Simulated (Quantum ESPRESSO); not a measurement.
Band energies of WTe₂ monolayer

```xyz
3
Lattice="3.4962 0.0000 0.0000 -1.7481 3.0278 0.0000 0.0000 0.0000 16.6000" Properties=species:S:1:pos:R:3 pbc="T T T"
Te     0.0000     0.0000     1.8094
Te     0.0000     0.0000    -1.8094
W      1.7481     1.0093     0.0000
```

PBE (pw.x of Quantum ESPRESSO, ONCV potentials, scalar-relativistic); path ΓMKΓ; energies in eV from the valence-band maximum.

| k (1/Å) | point | band 19 | band 20 | band 21 | band 22 | band 23 | band 24 | band 25 | band 26 |
|---|---|---|---|---|---|---|---|---|---|
| 0.00 | Γ | -1.80 | -1.80 | -0.85 | -0.85 | -0.62 | 3.25 | 3.25 | 3.53 |
| 0.23 |  | -2.27 | -1.65 | -1.11 | -0.89 | -0.63 | 2.62 | 2.69 | 3.17 |
| 0.46 |  | -2.99 | -1.66 | -1.31 | -1.23 | -0.86 | 1.70 | 2.44 | 2.50 |
| 0.69 |  | -4.01 | -2.16 | -1.72 | -1.22 | -0.75 | 1.66 | 2.02 | 2.93 |
| 0.92 |  | -3.71 | -2.44 | -1.87 | -1.10 | -0.47 | 1.88 | 2.02 | 3.36 |
| 1.04 | M | -3.67 | -2.47 | -1.88 | -1.02 | -0.43 | 1.88 | 2.16 | 3.02 |
| 1.16 |  | -3.65 | -2.58 | -1.86 | -1.36 | -0.40 | 1.88 | 2.19 | 3.16 |
| 1.40 |  | -3.60 | -3.08 | -2.85 | -1.86 | -0.25 | 1.60 | 2.44 | 2.56 |
| 1.64 | K | -4.20 | -3.31 | -3.21 | -1.93 | 0.00 | 1.20 | 2.06 | 2.99 |
| 1.82 |  | -3.72 | -3.25 | -3.23 | -1.82 | -0.23 | 1.51 | 2.18 | 2.51 |
| 2.01 |  | -3.69 | -3.13 | -2.71 | -1.50 | -0.45 | 1.52 | 2.09 | 2.34 |
| 2.19 |  | -3.47 | -2.85 | -1.91 | -1.14 | -0.56 | 1.31 | 2.06 | 2.28 |
| 2.37 |  | -2.84 | -2.13 | -1.44 | -0.90 | -0.73 | 1.70 | 2.23 | 2.29 |
| 2.56 |  | -2.43 | -1.59 | -1.32 | -0.83 | -0.64 | 2.41 | 2.54 | 2.97 |
| 2.83 | Γ | -1.80 | -1.80 | -0.85 | -0.85 | -0.62 | 3.25 | 3.25 | 3.53 |

The PBE gap is direct, 1.20 eV at K. The valence-band maximum lies 4.61 eV below the vacuum level.

Spin-orbit coupling is left out, which matters for elements this heavy: edges can move by tenths of an eV.

Geometry relaxed with PBEsol.

This is a model layer cut from the bulk structure; whether it is stable on its own was not checked.
